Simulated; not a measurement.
Property card for two-dimensional Sc$_{2}$F$_{2}$N

Sc₂F₂N:
```
CELL_PARAMETERS angstrom
      3.19620     0.00000     0.00000
     -1.59810     2.76799     0.00000
      0.00000     0.00000    36.00000
ATOMIC_POSITIONS crystal
  F  0.33333 0.66667 0.43287
  Sc 0.66667 0.33333 0.46602
  N  0.00000 0.00000 0.50000
  Sc 0.33333 0.66667 0.53398
  F  0.66667 0.33333 0.56713
```
The layer is periodic in x and y and isolated along z.

Method: the unnamed program at the PBE level (PAW). Lattice and atoms are relaxed at this level; other levels are named.

### Structure

```json
{
 "In-plane lattice": "a = 3.196 Å",
 "distance_between_the_outermost_nuclei": "4.83 Å"
}
```

### Electronic structure

```json
{
  "electronic_character": "metallic",
  "work_function": "3.79 eV"
}
```

### Phonons

```json
{
 "highest_zone_centre_frequency": "546 cm^-1",
 "Dynamical stability at Γ": "no clearly imaginary mode"
}
```

Space group P-3m1 (M2XT2 MXene (fcc sites)-type). The layer was typed in or built on a layer type; whether it exists free-standing was not checked. The PBE relaxation kept the symmetry of its start. The workflow began spin-polarised and lost its moments. As this level gives no gap, phonon frequencies hold no LO–TO term and depend on the k-mesh and smearing (Fermi–Dirac, 0.1 eV here).

Potentials: the later of the program's two PAW sets.
